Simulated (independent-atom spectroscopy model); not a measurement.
Model calculation of the refractive index n = 1 − δ + i β from Henke atomic scattering factors, independent atoms; the tables cover 30 eV to 30 keV.

The intended calculation: Ba₂LaBiO₆, density 6.756 g/cm³, photon energy 12398.4 eV.

Q: This was typed. What does the program do?

```yaml
formula: Ba2LaBiO6
density: -6.756   # g/cm3
photon_energy: 12398.4   # eV
```

A: It refuses the input: density must be positive. The density has a minus sign. The sound input gives δ = 7.457e-06 and β = 4.645e-07.
